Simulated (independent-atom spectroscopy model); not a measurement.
Model calculation of the refractive index n = 1 − δ + i β from Henke atomic scattering factors, independent atoms; the tables cover 30 eV to 30 keV.

The intended calculation: Li₂TiNiO₄, density 4.155 g/cm³, photon energy 676.8 eV.

Task: This was typed. What does the program do?

```yaml
formula: Li2TiNiO4
density: 0.4155   # g/cm3
photon_energy: 676.8   # eV
```

Result: It runs and returns δ = 1.414e-04, β = 5.527e-05. The density was typed ten times too small, and δ and β scale with it. The sound input gives δ = 1.414e-03 and β = 5.527e-04.
